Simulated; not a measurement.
Trial structure of Si2N3, not yet relaxed:

Space group P-4m2 (No. 115). a = 3.053 Å, b = 3.053 Å, c = 5.657 Å, α = 90.00°, β = 90.00°, γ = 90.00°
| atom | site | symmetry | x | y | z |
| --- | --- | --- | --- | --- | --- |
| Si | 2g | 2mm. | 0.5000 | 0.0000 | 0.2560 |
| N | 1a | -4m2 | 0.0000 | 0.0000 | 0.0000 |
| N | 2g | 2mm. | 0.5000 | 0.0000 | 0.6316 |

Method: DFT PBE, scalar-relativistic, plane waves, PAW. Settings: cutoff 420 eV, Γ-centred mesh 6×6×4 on the computed 5-atom cell, Gaussian smearing of 0.10 eV; no spin polarisation.

Formation energies are uncorrected and refer to the elements' standard structures at the same level (N₂ as a molecule).

**Question.** Estimate its pressure, forces and energy as it stands.

**Answer.** The pressure is -38.4 GPa (the mean over three directions, positive in compression), the largest force is 1.43 eV/Å, and the energy is +0.73 eV/atom against the elements. The shortest distance is 2.10 Å.

**Question.** How much does it gain on relaxing, and where does it end?

**Answer.** Relaxing gains about 0.45 eV/atom (the start's value is from the coarse mesh, so the gain is rough) in 19 ionic steps and ends at +0.29 eV/atom on the finer mesh. The symmetry stays P-4m2 (No. 115). The volume per atom shrinks by 24.6 %, from 10.5 to 7.9 Å³. The shortest distance goes from 2.10 Å (Si–N) to 1.97 Å (Si–N). The ratio c/a of the conventional cell changes by a factor of 1.10. Conventional cell: a = 2.690 Å, c = 5.489 Å. Si has 7 N at 1.97–2.09 Å; N on a site of symmetry -4m2 is surrounded by 4 Si at 1.98 Å; N on a site of symmetry 2mm is surrounded by 5 Si at 1.97–2.09 Å.

The last run used a 14×14×8 mesh (in the run's order of axes) for its 5-atom cell and Gaussian smearing of 0.10 eV. An odd number of electrons in the primitive cell allows no gap without spin; a larger cell or a magnetic state could open one. The cell is a metal run without spin; a magnetic state may lie lower. The relaxation can't lower the symmetry of the start. A structure relaxed within its symmetry needn't be a true minimum. Another cell of Si2N3 relaxed alike, in P1, lies 0.94 eV/atom lower, so this cell isn't the stable form at this level.

Wall time of the runs, where recorded: PBE single point (3 runs, 5 atoms), 1.7 to 8.2 s each; PBE cell relaxation (3 runs, 5 to 10 atoms), 18 s to 1.7 min each. They ran on one thread of Intel Xeon Platinum 8488C (Sapphire Rapids). Launch command: `dft run input.yaml --threads 1 --pin off --max-ram 2560MiB --backend cpu --events-out ev --progress --plain --runs-dir out`. This isn't a like-for-like benchmark. The hosts were shared, so the times are rough. The program was a development build.
